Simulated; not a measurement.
# ZrAs₄Ge₂ as a free-standing sheet: computed properties

ZrAs4Ge2:
```
CELL_PARAMETERS angstrom
      3.86357     0.00000     0.00000
     -1.93179     3.34595     0.00000
      0.00000     0.00000    47.00000
ATOMIC_POSITIONS crystal
  As 0.33333 0.66667 0.39190
  Ge 0.66667 0.33333 0.41547
  As 0.66667 0.33333 0.46701
  Zr 0.00000 0.00000 0.50000
  As 0.33333 0.66667 0.53299
  Ge 0.33333 0.66667 0.58453
  As 0.66667 0.33333 0.60810
```
Free-standing layer in the xy plane with vacuum along z and no interaction between images.

Method: PBE in a plane-wave PAW code. Lattice and atoms are relaxed at this level; other levels are named.

Structure:

```json
{
  "In-plane lattice": "a = 3.864 Å",
  "distance_between_the_outermost_nuclei": "10.16 Å"
}
```

Electronic structure:

```json
{
  "electronic_character": "metallic",
  "work_function": "4.57 eV",
  "Gap with spin–orbit coupling": "none"
}
```

Phonons:

```json
{
 "highest_zone_centre_frequency": "296 cm⁻¹",
 "Dynamical stability at Γ": "no clearly imaginary mode"
}
```

Space group P-3m1 (MA2Z4 (octahedral core, outer Z over the far inner Z)-type). The layer was typed in or built on a layer type; whether it exists free-standing was not checked. Symmetry was held in the PBE relaxation. No spin polarisation was allowed. As this level gives no gap, phonon frequencies hold no LO–TO term and depend on the k-mesh and smearing (Fermi–Dirac, 0.1 eV here). Spin–orbit coupling is left out wherever it is not named.

Potentials: the later of the program's two PAW sets.
